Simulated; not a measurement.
Task: Monolayer ZrP$_{4}$Si$_{2}$ (MA2Z4 (octahedral core, outer Z over the far inner Z)-type, P-3m1 in the vacuum cell, 7 atoms) is relaxed with plane-wave PAW PBE. What in-plane lattice and thickness result?

Result: a = 3.612 Å; 9.51 Å between the outermost nuclei.

Electronic character: metallic. Work function: 5.07 eV. Gap with spin–orbit coupling: none. Highest zone-centre frequency: 540 cm⁻¹. Dynamical stability at Γ: no clearly imaginary mode.

The layer was typed in or built on a layer type; whether it exists free-standing was not checked. Symmetry was held in the PBE relaxation. No spin polarisation was allowed. As this level gives no gap, phonon frequencies hold no LO–TO term and depend on the k-mesh and smearing (Fermi–Dirac, 0.1 eV here). Scalar-relativistic: spin–orbit coupling is off unless named, which matters more the heavier the elements.

Potentials: the later of the program's two PAW sets.
